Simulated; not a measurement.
ScAg3:
```xyz
4
Lattice="4.1576 0.0000 0.0000 0.0000 4.1576 0.0000 0.0000 0.0000 4.1576" Properties=species:S:1:pos:R:3 pbc="T T T"
Ag     0.0000     2.0788     2.0788
Ag     2.0788     2.0788     0.0000
Ag     2.0788     0.0000     2.0788
Sc     0.0000     0.0000     0.0000
```

Relaxed with PBEsol. Special points in fractions of this cell's reciprocal vectors: Γ (0.000, 0.000, 0.000); X (0.000, 0.500, 0.000); M (0.500, 0.500, 0.000); R (0.500, 0.500, 0.500).

Task: List the band energies nearest the Fermi level at these points for PBEsol with spin–orbit coupling (plane waves, PAW).

Result: In eV from the Fermi level; about four levels below and three above (degenerate sets whole), none deeper than 8.9 eV; points with the same levels are listed once.

```
k                    below                above
-  -----------------------  -------------------
Γ  -3.20 -3.20 -3.20 -3.20  0.82 0.82 0.82 0.82
X  -3.81 -3.81 -3.26 -3.26  0.26 0.26 0.30 0.30
M  -1.03 -1.03 -0.98 -0.98  0.71 0.71 0.72 0.72
R  -0.45 -0.45 -0.15 -0.15  0.03 0.03 0.03 0.03
```

Space group Pm-3m (Cu3Au type). The start of the workflow was typed in or built on a structure type; neither database checked (COD, Materials Project) lists it. Its standing as an ambient phase is unchecked. The cell was relaxed with PBEsol under the symmetry of its start; of distortions, only those at the zone centre were tested. No spin polarisation was allowed.

Potentials: the earlier of the program's two PAW sets. The files were generated under PBE; for other functionals the program regenerates the frozen cores, and for LDA and PBEsol the local potential too.
